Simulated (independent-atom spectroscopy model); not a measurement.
Simulated ion backscattering from a thin film (Rutherford cross sections with L'Ecuyer screening, mean atomic weights, no energy loss or resonances); ideal resolution, and atoms about as light as the ion give no peak. Conditions: 1.5 MeV ⁴He ions, scattering angle 160°.

Problem. Which composition gives this spectrum?

```tsv
energy (keV)	relative intensity
391	2.9
1259	100.0
```

In this model the signal per atom, relative to the largest, is 0.0192 for the peak at 391, 1.00 for the peak at 1259.

A. Y₂C₃
B. Y₂C₅
C. Y₂C
D. Y₃C

Solution. A. Assignments: 391 C, 1259 Y. Intensity over signal per atom gives C 2.9/0.0192 ≈ 150, Y 100.0/1.00 ≈ 100, in the ratio 3 : 2.
